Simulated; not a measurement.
Input:

CuCl:
```cif
data_Cl4Cu4
_chemical_formula_sum 'Cu4 Cl4'
_space_group_name_H-M_alt 'F-43m'
_space_group_IT_number 216
_space_group_name_Hall 'F -4 2 3'
_cell_length_a 5.42407
_cell_length_b 5.42407
_cell_length_c 5.42407
_cell_angle_alpha 90.000
_cell_angle_beta 90.000
_cell_angle_gamma 90.000
loop_
_atom_site_label
_atom_site_type_symbol
_atom_site_symmetry_multiplicity
_atom_site_Wyckoff_symbol
_atom_site_fract_x
_atom_site_fract_y
_atom_site_fract_z
_atom_site_occupancy
Cu1 Cu 4 a 0.00000 0.00000 0.00000 1
Cl1 Cl 4 c 0.25000 0.25000 0.25000 1
```
(The calculation used a cell of 2 atoms; values per cell refer to that cell.)

This is the PBE-relaxed structure.

Question: All from PBE (plane waves, PAW), unless another level is named. Predict the largest static χ(2) component.

Answer: 250 pm/V.

Question: Predict the electronic dielectric constant ε∞ (DFPT).

Answer: 5.27.

Question: Give the Born charges (a third of the trace).

Answer: Cu +1.14, Cl -1.14 e.

Question: Next, the static dielectric constant ε0 (ions relaxed, cell fixed)?

Answer: 9.35.

Symmetry was held in the PBE relaxation; phonons on a q-mesh show no instability. No spin polarisation was allowed.

Potentials: the later of the program's two PAW sets.
